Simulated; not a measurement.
Is this Ga2BSb3 stable against decomposition?

Method: DFT PBE, scalar-relativistic, plane waves, PAW. All cells share a 420 eV cutoff and Γ-centred k meshes spaced at most about 0.3 Å⁻¹ (about 0.25 or finer for metals, 2π included). No spin polarisation.

The zero of energy is the elements' standard structures at the same level; no fitted shifts are applied.

Temperature and zero-point effects are left out. These runs have no spin–orbit coupling, which can matter for Sb.

The competitors are the elements and 3 reference phases of this chemical system (from databases or known types: Ga3Sb, GaSb, GaSb3), relaxed at the same level; other known phases may be missing.

The candidate was reached from: La2Al3Ge type (P-6m2).

```
Ga B Sb
1.0
     5.13185    0.00000    0.00000
    -2.56593    4.44432    0.00000
     0.00000    0.00000    5.95146
Ga B Sb
2 1 3
Direct
  0.66667 0.33333 0.23170
  0.66667 0.33333 0.76830
  0.00000 0.00000 0.00000
  0.00000 0.00000 0.50000
  0.33333 0.66667 0.00000
  0.33333 0.66667 0.50000
```

Q: Into what would it decompose?

A: Its formation energy is 0.682 eV/atom. The lowest competing mixture at this composition is this:

```tsv
phase	space group	source	share of atoms	ΔE_f (eV/atom)
B	-	element	0.1667	0.000
Sb	-	element	0.1667	-0.0015
GaSb	F-43m (No. 216)	Materials Project	0.6667	-0.166
```

The lowest database cell of Sb (-0.0015) lies slightly below the reference, hence the non-zero entry.

The mixture lies at -0.111 eV/atom, and the candidate lies 0.79 eV/atom above it. The candidate matches no cell in the subsets of the Crystallography Open Database and the Materials Project at hand. A phase this far over the hull is unlikely to be made. It holds Sb–Sb bonds in all directions (shortest 2.96 Å).
